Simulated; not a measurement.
YOF:
```
YOF
1.0
    1.88711     1.08952     6.27304
   -1.88711     1.08952     6.27304
    0.00000    -2.17904     6.27304
Y O F
2 2 2
Cartesian
  0.00000   0.00000  13.94992
  0.00000   0.00000   4.86920
  0.00000   0.00000  11.69664
  0.00000   0.00000   7.12248
  0.00000   0.00000   2.44932
  0.00000   0.00000  16.36980
```

Relaxed with PBEsol. Special points in fractions of this cell's reciprocal vectors: Γ (0.000, 0.000, 0.000); T (0.500, 0.500, 0.500); H2 (0.813, 0.187, 0.500); H0 (0.500, -0.187, 0.187); L (0.500, 0.000, 0.000); S0 (0.343, -0.343, 0.000); S2 (0.657, 0.000, 0.343); F (0.500, 0.000, 0.500).

**Question.** List the band energies nearest the valence-band maximum at these points for PBEsol in a plane-wave PAW code.

**Answer.** In eV from the valence-band maximum; about four levels below and three above (degenerate sets whole), none deeper than 8.9 eV; points with the same levels are listed once.

```tsv
k	below	above
Γ	-1.53 -1.53 -0.99 -0.99 -0.16	5.53 6.23 6.23
T	-1.42 -1.42 -1.17 -1.17 -0.55	6.21 6.24 6.24
H2	-1.36 -0.72 -0.66 -0.01	4.97 6.65 6.93
L	-1.32 -0.75 -0.35 -0.35	5.68 6.32 6.75
S0	-1.36 -0.70 -0.66 0.00	4.96 6.77 6.78
F	-1.45 -0.53 -0.46 -0.34	5.47 6.63 6.82
```

Space group R-3m. The first step of the workflow began from a Materials Project structure, measured or hypothetical; the Crystallography Open Database files this formula in space group No. 166, but the cells were not matched. Whether it is the stable phase at ambient conditions was not checked. The PBEsol relaxation kept the symmetry of its start; whether a distortion lowers the energy is not shown. The run is not spin-polarised. Scalar-relativistic: spin–orbit coupling is off unless named, which matters more the heavier the elements.

Potentials: the earlier of the program's two PAW sets. The files were generated under PBE; for other functionals the program regenerates the frozen cores, and for LDA and PBEsol the local potential too.
